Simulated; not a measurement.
Cohesion in the molecular crystal C2H6Cl5NbSe

All numbers below come from DFT PBE+D3(BJ), scalar-relativistic, plane waves, PAW.

Cutoff 420 eV; k points 4×4×2 on the computed 30-atom cell (Γ-centred); Gaussian smearing, width 0.02 eV; no spin polarisation.

The relaxed primitive cell holds 2 C2H6Cl5NbSe (symmetry kept; residual pressure 0.00 GPa). Each molecule is also computed alone in a box with 9 Å or more between images, first as cut from the crystal, then relaxed.

```cif
data_structure
_symmetry_space_group_name_H-M 'P 1'
_symmetry_Int_Tables_number 1
_cell_length_a 7.2008
_cell_length_b 7.2008
_cell_length_c 10.8393
_cell_angle_alpha 90.000
_cell_angle_beta 90.000
_cell_angle_gamma 111.694
_cell_volume 522.22
loop_
_atom_site_label
_atom_site_type_symbol
_atom_site_fract_x
_atom_site_fract_y
_atom_site_fract_z
_atom_site_occupancy
Nb1 Nb 0.29575 0.70425 0.26264 1
Nb2 Nb 0.70425 0.29575 0.76264 1
H1 H 0.95768 0.71594 0.00202 1
H2 H 0.04232 0.28406 0.50202 1
H3 H 0.28406 0.04232 0.00202 1
H4 H 0.71594 0.95768 0.50202 1
H5 H 0.79849 0.85626 0.02951 1
H6 H 0.20151 0.14374 0.52951 1
H7 H 0.14374 0.20151 0.02951 1
H8 H 0.85626 0.79849 0.52951 1
H9 H 0.77007 0.63922 0.12091 1
H10 H 0.22993 0.36078 0.62091 1
H11 H 0.36078 0.22993 0.12091 1
H12 H 0.63922 0.77007 0.62091 1
C1 C 0.87541 0.76609 0.07086 1
C2 C 0.12459 0.23391 0.57086 1
C3 C 0.23391 0.12459 0.07086 1
C4 C 0.76609 0.87541 0.57086 1
Se1 Se 0.06513 0.93487 0.19138 1
Se2 Se 0.93487 0.06513 0.69138 1
Cl1 Cl 0.48348 0.51652 0.31575 1
Cl2 Cl 0.51652 0.48348 0.81575 1
Cl3 Cl 0.22102 0.77898 0.46318 1
Cl4 Cl 0.77898 0.22102 0.96318 1
Cl5 Cl 0.98423 0.44305 0.25916 1
Cl6 Cl 0.01577 0.55695 0.75916 1
Cl7 Cl 0.55695 0.01577 0.25916 1
Cl8 Cl 0.44305 0.98423 0.75916 1
Cl9 Cl 0.32504 0.67496 0.04960 1
Cl10 Cl 0.67496 0.32504 0.54960 1
```

The lattice energy is -1.048 eV (-101.1 kJ/mol) a molecule against the relaxed free molecules, without zero-point or thermal terms. Free molecules keep the site symmetry that they have in the crystal, and one conformer stands for all of a formula. The molecules are strained by 0.018 eV each in the crystal, which takes 261.1 Å³ a molecule. The gap on the mesh is 1.63 eV in the crystal and 2.16 eV between the free molecule's highest filled and lowest empty level.

The start is a cell measured at 120 K (doi:10.1039/b916336k), with 257.43 Å³ a molecule; a static calculation leaves out thermal expansion, so the difference isn't the functional's error alone.

Cost: 3 runs of about 21 core-minutes in all, on Arm Neoverse N1 (shared hosts).